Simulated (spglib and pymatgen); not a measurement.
Space group P-43m (No. 215); a = 5.960 Å, b = 5.960 Å, c = 5.960 Å, α = 90.00°, β = 90.00°, γ = 90.00°

```tsv
atom	site	symmetry	x	y	z
Ta	1a	-43m	0.0000	0.0000	0.0000
Cu	3d	-42.m	0.0000	0.0000	0.5000
Te	4e	.3m	0.2565	0.2565	0.2565
```

Question: Decompose the zone-centre vibrations into irreducible representations and say which are IR or Raman active.

Answer: Point group -43m, 8 atoms in the primitive cell, 24 modes. Γ = A1 + E + 2T1 + 5T2. Acoustic: T2. IR active: 4T2. Raman active: A1 + E + 4T2. Silent: 2T1. (Labels as in phonopy's character tables, standard setting.)

Structure: Materials Project mp-9295, relaxed with DFT. By spglib and pymatgen, symprec 0.01 Å.
